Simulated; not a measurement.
TiO2:
```cif
data_O8Ti4
_chemical_formula_sum 'Ti4 O8'
_space_group_name_H-M_alt 'P 1'
_space_group_IT_number 1
_cell_length_a 6.30802
_cell_length_b 6.30802
_cell_length_c 6.47142
_cell_angle_alpha 73.805
_cell_angle_beta 106.195
_cell_angle_gamma 145.908
loop_
_space_group_symop_operation_xyz
  'x, y, z'
loop_
_atom_site_label
_atom_site_type_symbol
_atom_site_fract_x
_atom_site_fract_y
_atom_site_fract_z
_atom_site_occupancy
Ti1 Ti 0.80473 0.19527 0.71513 1
Ti2 Ti 0.19527 0.80473 0.28487 1
Ti3 Ti 0.10097 0.89903 0.70824 1
Ti4 Ti 0.89903 0.10097 0.29176 1
O1 O 0.05844 0.94156 0.37031 1
O2 O 0.94156 0.05844 0.62969 1
O3 O 0.63819 0.36181 0.70479 1
O4 O 0.36181 0.63819 0.29521 1
O5 O 0.13389 0.86611 0.00350 1
O6 O 0.86611 0.13389 0.99650 1
O7 O 0.73648 0.26352 0.34968 1
O8 O 0.26352 0.73648 0.65032 1
```

Relaxed with LDA.

Decompose the optical modes at the zone centre into irreducible representations, and say which are infrared and Raman allowed.

Point group 2/m: Γ_opt = 12Ag + 5Au + 6Bg + 10Bu. Infrared: Au, Bu. Raman: Ag, Bg.

Assign frequencies (DFPT, LDA (plane waves, PAW); without the LO–TO term).

Bg 123, Ag 145, Ag 152, Au 177, Ag 191, Bg 193, Bu 217, Bg 220, Bg 246, Au 247, Au 267, Bu 277, Ag 285, Bu 291, Bu 324, Ag 363, Ag 379, Bu 382, Ag 403, Bu 407, Ag 442, Bu 446, Au 458, Ag 480, Bg 485, Bu 513, Ag 555, Au 613, Ag 647, Bg 661, Bu 718, Bu 843, Ag 857 cm⁻¹.

Subscripts of B labels follow the axes of the standard setting.

Space group C2/m. The first step of the workflow began from a Materials Project structure, measured or hypothetical; the Crystallography Open Database copy checked does not list it. It is not the phase usual at ambient conditions (space group No. 61, 136, 141). Symmetry was held in the LDA relaxation; whether a distortion lowers the energy is not shown. The run is not spin-polarised.

Potentials: the later of the program's two PAW sets.
